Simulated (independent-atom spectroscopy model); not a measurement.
k-ratios are calculated against notional pure-element standards by Monte Carlo with 8000 tracks; absorption is included, secondary fluorescence is not, and H to Be give no line.

Question: At 20 keV and take-off angle 52.5° a compound of density 7.041 g/cm³ gives the k-ratios Ca Kα 0.0888, As Lα 0.250, Pd Lα 0.475. It holds only these elements. What is its simplest formula?

Answer: The composition follows by iterating the matrix correction: CaAs₂Pd₂, with mass fractions Ca 10.0 %, As 37.2 %, Pd 52.8 %. The matrix corrections, mass fraction over k-ratio, are Ca 1.12, As 1.49, Pd 1.11; the escaping fractions of the generated X-rays are Ca 0.73, As 0.45, Pd 0.78.

Run: 0.78 s of CPU time on 1 thread of Intel(R) Xeon(R) Processor @ 2.60GHz (shared host), peak memory 0.87 GiB. The time includes the standards where they had not yet been cached.
